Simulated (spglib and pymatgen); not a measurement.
An unreduced description of a crystal follows.

```cif
data_Al2CdS4
_chemical_formula_sum 'Al2 Cd1 S4'
_space_group_name_H-M_alt 'P 1'
_space_group_IT_number 1
_cell_length_a 6.44132
_cell_length_b 10.17214
_cell_length_c 5.58971
_cell_angle_alpha 90.000
_cell_angle_beta 64.285
_cell_angle_gamma 142.148
loop_
_space_group_symop_operation_xyz
  'x, y, z'
loop_
_atom_site_label
_atom_site_type_symbol
_atom_site_fract_x
_atom_site_fract_y
_atom_site_fract_z
_atom_site_occupancy
Al1 Al 0.09934 0.52671 0.78246 1
Al2 Al 0.09934 0.77671 0.28246 1
Cd1 Cd 0.09934 0.27671 0.28246 1
S1 S 0.62864 0.67561 0.73797 1
S2 S 0.65902 0.42230 0.26727 1
S3 S 0.53966 0.86262 0.29765 1
S4 S 0.57004 0.14631 0.82695 1
```

### Question
Reduce this cell to its standard setting and name the space group.

### Answer
Tetragonal, point group -4, Pearson symbol tI14; the primitive cell holds 7 atoms. Sites, in one of the equivalent choices of origin:

Space group I-4 (No. 82); a = b = 5.5897 Å, c = 10.1721 Å, α = β = γ = 90.00°

```json
[
 {"atom": "Al", "site": "2c", "symmetry": "-4..", "x": "0.0000", "y": "0.5000", "z": "0.2500"},
 {"atom": "Al", "site": "2b", "symmetry": "-4..", "x": "0.0000", "y": "0.0000", "z": "0.5000"},
 {"atom": "Cd", "site": "2a", "symmetry": "-4..", "x": "0.0000", "y": "0.0000", "z": "0.0000"},
 {"atom": "S", "site": "8g", "symmetry": "1", "x": "0.2646", "y": "0.2798", "z": "0.1342"}
]
```

Structure: Materials Project mp-5928, relaxed with DFT. Analysis: spglib and pymatgen, 0.01 Å.
